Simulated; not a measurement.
Mo in space group P6/mmm (No. 191; Mo on 1a, Mo on 2d) under volume change, PBEsol in a plane-wave PAW code, shape and atoms relaxed at each volume.

| V (Å³/atom) | E − E(relaxed) (meV/atom) | P (GPa) |
|---|---|---|
| 14.223 | ? | ? |
| 14.691 | ? | ? |
| 15.160 | 11.8 | 8.27 |
| 15.629 | 0.0 | 0.00 |
| 16.098 | 10.7 | -7.11 |
| 16.567 | 40.6 | -13.21 |
| 17.036 | 87.1 | -18.41 |

Question: Fill in the missing entries.

Answer: 
- 14.223, E − E(relaxed) (meV/atom): 118.3
- 14.223, P (GPa): 29.24
- 14.691, E − E(relaxed) (meV/atom): 49.8
- 14.691, P (GPa): 17.93

Question: What does a third-order Birch–Murnaghan fit give for V₀, B₀ and B′?

Answer: V₀ = 15.63 Å³/atom, B₀ = 255 GPa, B′ = 4.1.

The start of the workflow was typed in or built on a structure type; neither database checked (COD, Materials Project) lists it. It is not the phase usual at ambient conditions (space group No. 229). Symmetry was held in the PBEsol relaxation. At this level the phase is dynamically unstable (imaginary phonons). No spin polarisation was allowed.

Potentials: the earlier of the program's two PAW sets. The files were generated under PBE; for other functionals the program regenerates the frozen cores, and for LDA and PBEsol the local potential too.
